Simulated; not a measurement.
A starting guess for ZrTa:

```
CELL_PARAMETERS angstrom
      3.45661     0.00000     0.00000
      0.00000     3.45661     0.00000
      0.00000     0.00000     3.45661
ATOMIC_POSITIONS crystal
  Ta 0.00000 0.00000 0.00000
  Zr 0.50000 0.50000 0.50000
```

What pressure does plane-wave PAW PBEsol find here?

-6.8 GPa.

Cell and atoms are relaxed under the start's symmetry. What changes?

The volume shrinks by 5.2 % and the energy changes by -23 meV/atom; space group Pm-3m. Structure at the end of this first relaxation, on a 10×10×10 k-mesh:
```
CELL_PARAMETERS angstrom
      3.39601     0.00000     0.00000
      0.00000     3.39601     0.00000
      0.00000     0.00000     3.39601
ATOMIC_POSITIONS crystal
  Ta 0.00000 0.00000 0.00000
  Zr 0.50000 0.50000 0.50000
```

The start of the workflow was typed in or built on a structure type; neither database checked (COD, Materials Project) lists it. Its standing as an ambient phase is unchecked. The cell was relaxed with PBEsol under the symmetry of its start; whether a distortion lowers the energy is not shown. The run is not spin-polarised. Its formation energy is positive at this level, so the cell may be metastable or incomplete. Scalar-relativistic: spin–orbit coupling is off unless named, which matters more the heavier the elements.

Potentials: the later of the program's two PAW sets.
